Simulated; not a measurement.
The relaxed structure here is a generated cell of BeAu: the first start was made by a random draw of sites in a space group, and the end was not matched to a known phase here, so it may be hypothetical.

The end point of a relaxation of BeAu. Space group P4₃22 (No. 95). Level of theory: PBE (plane waves to 420 eV, PAW, scalar-relativistic).

Space group P4₃22 (No. 95); a = b = 4.5514 Å, c = 7.5333 Å, α = β = γ = 90.00°

```csv
atom,site,symmetry,x,y,z
Au,4a,.2.,0.0000,0.3299,0.0000
Be,4a,.2.,0.0000,0.8182,0.0000
```

```json
{
  "volume_per_atom": "19.51 Å³",
  "density": "8.77 g/cm³",
  "band_gap": "zero (metallic)",
  "Density of states at the Fermi level": "about 0.47 states/eV/atom (0.05 eV Fermi–Dirac broadening, 10×10×6 k-mesh)",
  "shortest_distances": "Be–Be 2.22 Å; Au–Be 2.22 Å; Au–Au 2.84 Å",
  "k-mesh": "10×10×6"
}
```

Band energies at high-symmetry points (eV from the Fermi level; labels of this space group; no spin-orbit coupling), from −5 eV up to 3.2 eV:

```
point                                                                                                                                                   energies
-----  ---------------------------------------------------------------------------------------------------------------------------------------------------------
Γ      -4.85 -4.69 -4.69 -4.32 -4.08 -4.06 -3.92 -3.92 -3.87 -3.70 -3.70 -3.58 -3.58 -3.26 -3.06 -2.94 -2.53 -2.53 -0.17 0.39 0.53 0.53 0.56 1.30 1.30 2.35 2.94
X              -4.96 -4.90 -4.70 -4.54 -4.46 -4.39 -4.10 -4.04 -3.75 -3.68 -3.68 -3.56 -3.23 -3.17 -3.11 -3.00 -2.95 -2.56 -1.52 -0.83 -0.69 0.51 1.29 1.74 2.94
M                         -4.72 -4.58 -4.52 -4.52 -4.52 -4.42 -3.92 -3.92 -3.49 -3.29 -3.23 -3.23 -3.23 -2.84 -2.05 -2.05 -0.93 -0.93 -0.92 -0.47 0.43 0.94 1.27
Z            -4.70 -4.70 -4.32 -4.32 -4.02 -4.02 -3.92 -3.92 -3.67 -3.67 -3.39 -3.39 -3.18 -3.18 -2.76 -2.76 -0.85 -0.85 0.32 0.32 0.57 0.57 1.01 1.01 2.06 2.06
R            -4.71 -4.71 -4.54 -4.54 -4.23 -4.23 -3.95 -3.95 -3.67 -3.67 -3.63 -3.63 -3.08 -3.08 -2.79 -2.79 -2.44 -2.44 0.08 0.08 1.03 1.03 2.21 2.21 3.15 3.15
A                    -4.93 -4.93 -4.79 -4.79 -4.62 -4.62 -4.25 -4.25 -3.50 -3.50 -3.36 -3.36 -2.98 -2.98 -2.56 -2.56 -1.72 -1.72 -1.61 -1.61 1.29 1.29 1.64 1.64
```

No spin polarisation in the result.

The run could not lose the symmetry of its start: the end is stationary, and may be a saddle point rather than a minimum.
